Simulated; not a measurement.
WO3:
Space group Pm-3m (No. 221); a = b = c = 3.8261 Å, α = β = γ = 90.00°

| atom | site | symmetry | x | y | z |
|---|---|---|---|---|---|
| W | 1a | m-3m | 0.0000 | 0.0000 | 0.0000 |
| O | 3d | 4/mm.m | 0.0000 | 0.0000 | 0.5000 |

Relaxed with PBE. Independent-particle spectrum: no excitons, no local fields, no scissors shift; 0.1 eV broadening; ε₁ of the summed bands alone.

Task: Tabulate the dielectric function from plane-wave PAW PBE.

Result: 

| E (eV) | ε₁ xx | ε₂ xx |
|---|---|---|
| 0.0 | 9.16 | 0.00 |
| 0.4 | 9.33 | 0.00 |
| 0.8 | 9.90 | 0.00 |
| 1.2 | 11.29 | 0.00 |
| 1.6 | 17.35 | 1.05 |
| 2.0 | 9.85 | 11.19 |
| 2.4 | 6.28 | 9.26 |
| 2.8 | 5.05 | 8.15 |
| 3.2 | 4.32 | 7.66 |
| 3.6 | 3.48 | 7.48 |
| 4.0 | 2.64 | 7.42 |
| 4.4 | 1.82 | 7.30 |
| 4.8 | 0.89 | 7.66 |
| 5.2 | -4.73 | 7.15 |
| 5.6 | -2.39 | 2.06 |
| 6.0 | -1.01 | 0.65 |
| 6.4 | 1.27 | 0.27 |
| 6.8 | 1.48 | 1.48 |
| 7.2 | 1.86 | 1.39 |
| 7.6 | 2.46 | 1.52 |
| 8.0 | 3.29 | 2.21 |
| 8.4 | 3.12 | 3.33 |
| 8.8 | 2.39 | 4.83 |
| 9.2 | -0.05 | 4.83 |
| 9.6 | -0.46 | 3.51 |
| 10.0 | -0.44 | 2.77 |
| 10.4 | -0.47 | 2.32 |
| 10.8 | -0.32 | 1.80 |
| 11.2 | -0.11 | 1.56 |
| 11.6 | 0.09 | 1.32 |
| 12.0 | 0.31 | 1.10 |

Task: From ε at 2.2 eV (xx: 7.67 + 10.14i), find n, k, the normal reflectivity and the absorption coefficient.

Result: n = 3.19, k = 1.588, R = 36 %, α = 2kE/ħc = 350000 cm⁻¹.

With all bands, ε∞ without local fields is 9.35. DFPT, with local fields, gives 9.17.

The workflow started from a Materials Project entry (that database holds measured and hypothetical structures alike); the Crystallography Open Database copy checked does not list it. COD files the formula under space group No. 2, 14, 62, 129, 130, 191, so this cell is another polymorph or a model. Its standing as an ambient phase is unchecked. The PBE relaxation kept the symmetry of its start. At this level the phase is dynamically unstable (imaginary phonons). No spin polarisation was allowed. No Hubbard U is applied. Scalar-relativistic: spin–orbit coupling is off unless named, which matters more the heavier the elements.

Potentials: the later of the program's two PAW sets.
